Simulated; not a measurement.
Cu3Sb in space group P6/mmm (No. 191; Sb on 1a, Cu on 1b, Cu on 2c) under volume change, PBEsol (plane waves, PAW), shape and atoms relaxed at each volume.

```tsv
V (Å³/atom)	E − E(relaxed) (meV/atom)	P (GPa)
18.921	45.3	8.35
19.545	…	…
20.168	4.5	2.39
20.792	0.0	0.00
21.416	4.0	-1.97
22.040	14.7	-3.49
22.664	…	…
```

Task: What belongs in the gaps?

Result: 
- 22.664, E − E(relaxed) (meV/atom): 30.6
- 22.664, P (GPa): -4.65
- 19.545, E − E(relaxed) (meV/atom): 19.2
- 19.545, P (GPa): 5.19

Task: What does a third-order Birch–Murnaghan fit give for V₀, B₀ and B′?

Result: V₀ = 20.80 Å³/atom, B₀ = 69.2 GPa, B′ = 5.3.

The start of the workflow was typed in or built on a structure type; neither database checked (COD, Materials Project) lists it. Its standing as an ambient phase is unchecked. The cell was relaxed with PBEsol under the symmetry of its start. At this level the phase is dynamically unstable (imaginary phonons). The run is not spin-polarised. Its formation energy is positive at this level, so the cell may be metastable or incomplete. Scalar-relativistic: spin–orbit coupling is off unless named, which matters more the heavier the elements.

Potentials: the earlier of the program's two PAW sets. The files were generated under PBE; for other functionals the program regenerates the frozen cores, and for LDA and PBEsol the local potential too.
